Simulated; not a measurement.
LiInP2Se6 in space group P-31c (No. 163; Li on 2a, In on 2d, P on 4f, Se on 12i), plane-wave PAW PBE+D3(BJ), all energies at zero smearing, with the estimated change up to a 700 eV cutoff added, with one set of potentials and settings (totals compare only within such a set). Cell of 20 atoms (2 Li, 2 In, 4 P, 12 Se): -80271.623 eV.

```tsv
element	reference phase	E (eV/atom)
Li	P6_3/mmc, 2 atoms in the cell	-204.8681
In	I4/mmm, 1 atoms in the cell	-5598.1790
P	Cmce, 4 atoms in the cell	-756.0406
Se	P3_121, 3 atoms in the cell	-5469.4069
```

Formation energy per atom, worked out: (-80271.623 − 2×(-204.8681) − 2×(-5598.1790) − 4×(-756.0406) − 12×(-5469.4069))/20 = -0.424 eV/atom (-41 kJ per mol of atoms), at 0 K, without zero-point energy or fitted corrections.

The start of the workflow was typed in or built on a structure type; neither database checked (COD, Materials Project) lists it. Whether it is the stable phase at ambient conditions was not checked. The cell was relaxed with PBE+D3(BJ) under the symmetry of its start; whether a distortion lowers the energy is not shown. The volume moved by -20 % from the start of the relaxation. The references are the lowest solids computed at this level, not always the standard phases.

Potentials: the later of the program's two PAW sets.
